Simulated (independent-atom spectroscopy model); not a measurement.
**Gd₈MgAlNi₂: ion backscattering**

Material: Gd₈MgAlNi₂, density 7.482 g/cm³ (from a DFT-relaxed cell). Calculated for a thin film: kinematic factor at the mean atomic weight, Rutherford cross section in the laboratory frame with L'Ecuyer screening, area = atoms × cross section. Energy loss, isotope splitting and nuclear resonances are left out, resolution is ideal, and atoms about as light as the ion give no peak.

Conditions: 2 MeV ⁴He ions, scattering angle 160°.

```csv
energy (keV),assignment,relative intensity,kinematic factor,cross section (b/sr)
1049,Mg,0.42,0.5247,0.188
1120,Al,0.50,0.5600,0.223
1534,Ni,4.8,0.7672,1.07
1812,Gd,100.0,0.9060,5.56
```
